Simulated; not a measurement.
Input:

Input:
```yaml
crystal:
  lattice:
    - [3.4340594992, 5.9464602191, 0.0]
    - [-3.4340594992, 5.9464602191, 0.0]
    - [-2.0971199952, 0.0, 6.7987628692]
  atoms:
    - { symbol: Rh, position: [0.1666840977, 0.1666840977, 0.0] }
    - { symbol: Rh, position: [0.8333159023, 0.8333159023, 0.0] }
    - { symbol: I, position: [0.5674383404, 0.0765649988, 0.2214970652] }
    - { symbol: I, position: [0.4325616596, 0.9234350012, 0.7785029348] }
    - { symbol: I, position: [0.0765649988, 0.5674383404, 0.7785029348] }
    - { symbol: I, position: [0.9234350012, 0.4325616596, 0.2214970652] }
    - { symbol: I, position: [0.2117269458, 0.7882730542, 0.2228622188] }
    - { symbol: I, position: [0.7882730542, 0.2117269458, 0.7771377812] }
kpoints:
  mp_grid: { grid: [5, 5, 4] }
  band_path:
    path:
      - [[0.0, 0.0, 0.0], [0.5, 0.5, 0.0], [0.5, 0.5, 0.5], [0.0, 0.0, 0.5], [0.0, 0.0, 0.0]]  # Γ-Y-M-A-Γ
      - [[0.0, 0.5, 0.5], [0.0, 0.0, 0.0], [0.0, 0.5, 0.0]]  # L_2-Γ-V_2
      - [VBM, CBM]
    npoints: 18
hamiltonian:
  xc: r2scan
  pseudopotentials: { kind: paw }
scf:
  n_extra_bands: 16
  convergence: { dr2_threshold: 0.0000000001 }
  occupations: { method: fixed }
checkpoint: { write: static.run }
output:
  forces: true
  stress: true
  eigenvalues: true
  cutoff_correction: 700 eV
  dos:
    e_range: [-15.0, 12.0]
    de: 0.05
    nscf_kmesh: { grid: [8, 8, 6] }
    projected: { site_lists: { cell: [I, Rh] } }
```

Output (shortened):

```
Pseudopotential: Rh, paw, valence charge 17
Pseudopotential: I, paw, valence charge 17
Functional definition: r2SCAN
Crystal: 8 atoms, lattice volume = 277.668 Å³
Basis set: ecut = 500 eV, 7057 PW (Γ), exchange–correlation on 216×216×216 points (64 copies of the dense FFT grid, shifted against one another)
Bands: 84, of which v1, the nominal top of the filled ones, is band 68 counted from 1 (67 counted from 0)
Symmetry: 4 space group operations
Space group: C2/m (ITA 12), of the structure as read, at distance tolerance 6.5e-5 Å
k-points: 33 of 100
SCF iter   1: F=—  HF=-58001.543782 eV  |F-HF|=—  |Δ(HF+E_count)|=         —  Δρ=7.04e-3  dr2=6.09e-2  dr2_τ=1.42e-1  ethr=1.77e-3  ⟨swp⟩=6.0  Hψ=8835  notcnv=0  defer=450
preconditioner: auto → Resta (q_TF=auto, 2.422 Å⁻¹)
SCF iter   2: F=—  HF=-58001.629834 eV  |F-HF|=—  |Δ(HF+E_count)|=   8.61e-2  Δρ=3.65e-3  dr2=1.96e-2  dr2_τ=2.52e-3  ethr=4.48e-5  ⟨swp⟩=2.4  Hψ=5398  notcnv=0  defer=458
SCF iter   3: F=—  HF=-58001.631307 eV  |F-HF|=—  |Δ(HF+E_count)|=   1.47e-3  Δρ=2.56e-3  dr2=9.57e-3  dr2_τ=8.52e-4  ethr=1.44e-5  ⟨swp⟩=3.0  Hψ=3299  notcnv=0  defer=462
SCF iter   4: F=—  HF=-58001.632601 eV  |F-HF|=—  |Δ(HF+E_count)|=   1.29e-3  Δρ=3.47e-4  dr2=2.73e-4  dr2_τ=2.32e-5  ethr=7.03e-6  ⟨swp⟩=2.0  Hψ=2936  notcnv=0  defer=462
SCF iter   5: F=—  HF=-58001.632769 eV  |F-HF|=—  |Δ(HF+E_count)|=   1.68e-4  Δρ=1.33e-4  dr2=4.48e-5  dr2_τ=3.78e-6  ethr=2.01e-7  ⟨swp⟩=2.0  Hψ=3403  notcnv=0  defer=459
SCF iter   6: F=—  HF=-58001.632801 eV  |F-HF|=—  |Δ(HF+E_count)|=   3.22e-5  Δρ=2.69e-5  dr2=3.77e-6  dr2_τ=1.92e-7  ethr=3.30e-8  ⟨swp⟩=2.0  Hψ=4554  notcnv=0  defer=448
SCF iter   7: F=—  HF=-58001.632627 eV  |F-HF|=—  |Δ(HF+E_count)|=   1.74e-4  Δρ=8.82e-6  dr2=2.09e-7  dr2_τ=1.62e-8  ethr=2.77e-9  ⟨swp⟩=2.0  Hψ=3168  notcnv=0  defer=443
SCF iter   8: F=—  HF=-58001.632627 eV  |F-HF|=—  |Δ(HF+E_count)|=   9.90e-8  Δρ=2.48e-6  dr2=2.15e-8  dr2_τ=7.26e-10  ethr=1.54e-10  ⟨swp⟩=2.0  Hψ=3366  notcnv=0  defer=443
SCF iter  10: F=-58001.632627 eV  HF=-58001.632627 eV  |F-HF|=0.00e0  |Δ(HF+E_count)|=  9.31e-10  Δρ=1.82e-7  dr2=9.58e-11  dr2_τ=4.43e-12  ethr=1.00e-12  ⟨swp⟩=16.6  Hψ=20987  notcnv=0
SCF 1 converged in 10 iterations: F = -58001.632627 eV  dr2 = 9.58e-11
NSCF: frozen V_eff on 68 k-points
NSCF: frozen V_eff on 68 k-points
NSCF: frozen V_eff on 68 k-points
NSCF: frozen V_eff on 68 k-points
NSCF: frozen V_eff on 68 k-points
NSCF: frozen V_eff on 60 k-points
NSCF: frozen V_eff on 11 k-points
NSCF: frozen V_eff on 31 k-points
NSCF: frozen V_eff on 11 k-points
NSCF: frozen V_eff on 9 k-points
NSCF: frozen V_eff on 9 k-points
NSCF: frozen V_eff on 3 k-points
NSCF: frozen V_eff on 9 k-points
NSCF: frozen V_eff on 3 k-points
NSCF: frozen V_eff on 129 k-points
NSCF: frozen V_eff on 114 k-points
SCF converged after 10 iterations
Free energy (F): -58001.632627 eV
Harris-Foulkes:  -58001.632627 eV  (|F-HF|=0.00e0)
Internal energy: -58001.632627 eV  (E = F + TS)
E sigma→0 (E₀):  -58001.632627 eV
Estimated correction to a cutoff of 700 eV: -0.011079 eV
Fermi energy:    6.656131 eV
--- Per-component energies (eV) ---
  E_band       = -2988.215380
  E_kinetic    = 2278.536884
  E_local      = -19838.756083  (includes V_loc(G=0)·N_el)
  E_nonlocal   = 168.474474
  E_hartree    = 9443.725934
  E_xc         = -1156.300738
  E_vxc        = -1461.464233  (∫ρ·V_xc dr)
  E_paw        = -36240.607893  (= ΣΔE_a)
  E_vpaw       = -3113.245093  (= ΣTr[D̂ρ^β])
  E_aug_tail   = 0.001097  (compensation charges beyond the density's cutoff)
  E_vtau       = 90.785120  (kinetic-family band-sum trace: ∫τ·v_τ [+ j·A + Jᵃ·Aᵃ] dr)
  E_ewald      = -12656.404702
  E_core_change = -0.301601  (= ΣΔE_core)
  E_smearing   =  0.000000  (= −TS)
  E_closure    =  0.000000  (closes the sum)
  Σ components = -58001.632627   (vs F -58001.632627, Δ=0.00e0)
  [band-id]    e_kinetic+e_local+e_nonlocal+2·e_hartree+e_vxc+e_vpaw+e_augmentation_tail+e_vtau = -2988.215965   (vs E_band -2988.215380, Δ=-5.85e-4)
--- Forces (eV/Å), atoms counted from 1 ---
  atom   1  Rh     0.00000000     0.00134724     0.00000000
  atom   2  Rh     0.00000000    -0.00134724     0.00000000
  atom   3  I      0.00008681    -0.00044645    -0.00055953
  atom   4  I     -0.00008681     0.00044645     0.00055953
  atom   5  I     -0.00008681    -0.00044645     0.00055953
  atom   6  I      0.00008681     0.00044645    -0.00055953
  atom   7  I     -0.00159103     0.00000000     0.00056912
  atom   8  I      0.00159103     0.00000000    -0.00056912
  max |Σ_I F_I| component: 2.17e-19 eV/Å
--- Stress (GPa, compression-positive) ---
       -0.005733       0.000000       0.000679
        0.000000      -0.003608       0.000000
        0.000679       0.000000       0.007882
  P = ⅓ Tr σ = -0.0005 GPa (-0.005 kbar)
--- Band table (eV; the first three rows and the last of 33) ---
  k-point 0: bands = ["-73.6102", "-73.6100", "-40.7280", "-40.7249", "-40.7219", "-40.7218", "-40.7218", "-40.7211", "-39.0769", "-39.0749", "-39.0727", "-39.0707", "-39.0705", "-39.0682", "-39.0678", "-39.0666", "-39.0665", "-39.0643", "-39.0643", …
  k-point 1: bands = ["-73.6102", "-73.6100", "-40.7280", "-40.7249", "-40.7219", "-40.7218", "-40.7218", "-40.7211", "-39.0769", "-39.0749", "-39.0727", "-39.0707", "-39.0705", "-39.0683", "-39.0678", "-39.0666", "-39.0665", "-39.0643", "-39.0643", …
  k-point 2: bands = ["-73.6102", "-73.6100", "-40.7280", "-40.7249", "-40.7219", "-40.7218", "-40.7218", "-40.7211", "-39.0769", "-39.0748", "-39.0727", "-39.0707", "-39.0705", "-39.0683", "-39.0679", "-39.0666", "-39.0665", "-39.0643", "-39.0643", …
  k-point 32: bands = ["-73.6101", "-73.6101", "-40.7269", "-40.7261", "-40.7226", "-40.7221", "-40.7213", "-40.7206", "-39.0762", "-39.0745", "-39.0720", "-39.0707", "-39.0706", "-39.0693", "-39.0674", "-39.0670", "-39.0665", "-39.0657", "-39.0637", …
```

Cost: very roughly 11 core-minutes on shared cores.

The first step of the workflow began from a Materials Project structure, measured or hypothetical; the Crystallography Open Database copy checked does not list it. Its standing as an ambient phase is unchecked. Symmetry was held in the r²SCAN relaxation; its stability against distortions is not shown here. The run is not spin-polarised. A crystal of weakly bound layers computed without a dispersion correction: the cell and the soft elastic constants depend strongly on that. Scalar-relativistic: spin–orbit coupling is off unless named, which matters more the heavier the elements.

Potentials: the later of the program's two PAW sets.

The program is a plane-wave DFT code.
